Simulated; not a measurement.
**Question.** Each is relaxed and computed with plane-wave PAW PBE. Which is the only metal?
(A) HfSi2, MoSi2 or CaC2 type
(B) HfO2, P6_3/mmc (Hf on 2c, O on 4f)
(C) SiO2, P4_2/nmc (Si on 2a, O on 4d)
(D) HfSiO4, I4_1/amd (Hf on 4a, Si on 4b, O on 16h)

**Answer.** A, HfSi2, MoSi2 or CaC2 type. HfSi2: metal; HfSiO4: gap 5.31 eV (indirect); HfO2: gap 1.78 eV (indirect); SiO2: gap 5.04 eV (indirect). Constructed cells (a structure type filled with these elements, in neither database checked): HfSi2, MoSi2 or CaC2 type; HfO2, P6_3/mmc (Hf on 2c, O on 4f); SiO2, P4_2/nmc (Si on 2a, O on 4d). Not the usual ambient phase: HfSi2, MoSi2 or CaC2 type (the ambient phase is of the orthorhombic ZrSi2 type); HfO2, P6_3/mmc (Hf on 2c, O on 4f); SiO2, P4_2/nmc (Si on 2a, O on 4d). Weakly bound layers, chains or molecules computed without a dispersion correction, so cells and soft constants are ill determined: HfO2, P6_3/mmc (Hf on 2c, O on 4f). All cells were relaxed under the symmetry of their starts (and spin orders); stability against distortions was not tested throughout. Rows with no word on spin ran without spin polarisation. Scalar-relativistic: spin–orbit coupling is off unless named, which matters more the heavier the elements.

Potentials: the later of the program's two PAW sets.
